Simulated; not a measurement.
Given:

BeS (NiAs type, P6_3/mmc), a = 3.2713 Å, b = 3.2713 Å, c = 5.2069 Å, α = 90.00°, β = 90.00°, γ = 120.00°.

This is the PBEsol-relaxed structure.

### Question
All from PBEsol in a plane-wave PAW code, unless another level is named. Estimate the electronic dielectric constant ε∞ (DFPT).

### Answer
9.00 (xx = yy), 9.93 (zz).

### Question
Predict the Born charges (a third of the trace).

### Answer
Be +2.70, S -2.70 e.

A made-up cell: these elements were put on the sites of a structure type; neither database checked (COD, Materials Project) lists it. COD files the formula under space group No. 216, so this cell is another polymorph or a model. Its standing as an ambient phase is unchecked. Symmetry was held in the PBEsol relaxation. At this level the phase is dynamically unstable (imaginary phonons).

Potentials: the later of the program's two PAW sets.
